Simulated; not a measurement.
Property card for two-dimensional Ag

Ag:
```yaml
crystal:
  lattice:
    - [2.85217, 0.00000, 0.00000]
    - [-1.42608, 2.47005, 0.00000]
    - [0.00000, 0.00000, 31.00000]
  atoms:
    - { symbol: Ag, position: [0.33333, 0.66667, 0.46011] }
    - { symbol: Ag, position: [0.66667, 0.33333, 0.53989] }
```
The layer is periodic in x and y and isolated along z.

Method: PBE (plane waves, PAW). Lattice and atoms are relaxed at this level; other levels are named.

### Structure

```yaml
In-plane lattice: a = 2.852 Å
distance_between_the_outermost_nuclei: 2.47 Å
```

### Electronic structure

```yaml
electronic_character: metallic
work_function: 4.66 eV
Gap with spin–orbit coupling: none
```

### Phonons

```yaml
highest_zone_centre_frequency: 101 cm^-1
Dynamical stability at Γ: no clearly imaginary mode
```

Space group P-3m1 (close-packed bilayer: two flat triangular planes, the atoms of one above the hollows of the other). The layer was typed in or built on a layer type; whether it exists free-standing was not checked. The PBE relaxation kept the symmetry of its start. The run is not spin-polarised. As this level gives no gap, phonon frequencies hold no LO–TO term and depend on the k-mesh and smearing (Fermi–Dirac, 0.1 eV here). Scalar-relativistic: spin–orbit coupling is off unless named, which matters more the heavier the elements.

Potentials: the later of the program's two PAW sets.
